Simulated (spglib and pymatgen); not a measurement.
```cif
data_Cd3Cl6
_chemical_formula_sum 'Cd3 Cl6'
_space_group_name_H-M_alt 'R-3m :H'
_space_group_IT_number 166
_space_group_name_Hall '-R 3 2"'
_cell_length_a 3.85721
_cell_length_b 3.85721
_cell_length_c 18.31724
_cell_angle_alpha 90.000
_cell_angle_beta 90.000
_cell_angle_gamma 120.000
loop_
_atom_site_label
_atom_site_type_symbol
_atom_site_symmetry_multiplicity
_atom_site_Wyckoff_symbol
_atom_site_fract_x
_atom_site_fract_y
_atom_site_fract_z
_atom_site_occupancy
Cd1 Cd 3 a 0.00000 0.00000 0.00000 1
Cl1 Cl 6 c 0.00000 0.00000 0.25462 1
```

Q: Do the factor-group analysis of the Γ-point phonons.

A: Point group -3m, 3 atoms in the primitive cell, 9 modes. Γ = A1g + Eg + 2A2u + 2Eu. Acoustic: A2u + Eu. IR active: A2u + Eu. Raman active: A1g + Eg. Silent: none. (Labels as in phonopy's character tables, standard setting.)

Structure: Materials Project mp-22881, relaxed with DFT. By spglib and pymatgen, symprec 0.01 Å.
